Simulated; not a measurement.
A geometry of Cr away from equilibrium: step 14 of the relaxation of a generated cell, Cr built in the AFLOW prototype A_tI8_139_h (as in C). Calculation: PBEsol (plane waves to 420 eV, PAW, scalar-relativistic). Γ-centred k-mesh 12×12×12 on the run's cell (coarser than for final values), Fermi–Dirac smearing 0.05 eV.

```xyz
4
Lattice="-2.3519 2.3519 2.1228 2.3519 -2.3519 2.1228 2.3519 2.3519 -2.1228" Properties=species:S:1:pos:R:3:forces:R:3 pbc="T T T" free_energy=-13392.079 pressure_GPa=13.0
Cr     1.1760     1.1760     0.0000    0.0001    0.0001    0.0000
Cr    -1.1760     1.1760     2.1228    0.0001   -0.0001    0.0000
Cr     1.1760    -1.1760     2.1228   -0.0001    0.0001    0.0000
Cr     1.1760     1.1760     2.1228   -0.0001   -0.0001    0.0000
```

Positions in Å, forces in eV/Å, free energy of the cell in eV (comparable only within this code, potentials and settings). Largest force: all forces are below 0.005 eV/Å; the geometry lies 0.11 eV/atom above the end of its relaxation.

Spin-polarised start, with parallel moments on Cr.

No spin polarisation in the result: the starting moments vanished. A magnetic state may lie lower.

The run could not lose the symmetry of its start, so the end can be a saddle point.

The end of the path is a generated cell of Cr: the first start was made by placing the elements on the sites of a structure type, and the end was not matched to a known phase here, so it may be hypothetical. Known forms of Cr include space group No. 229.
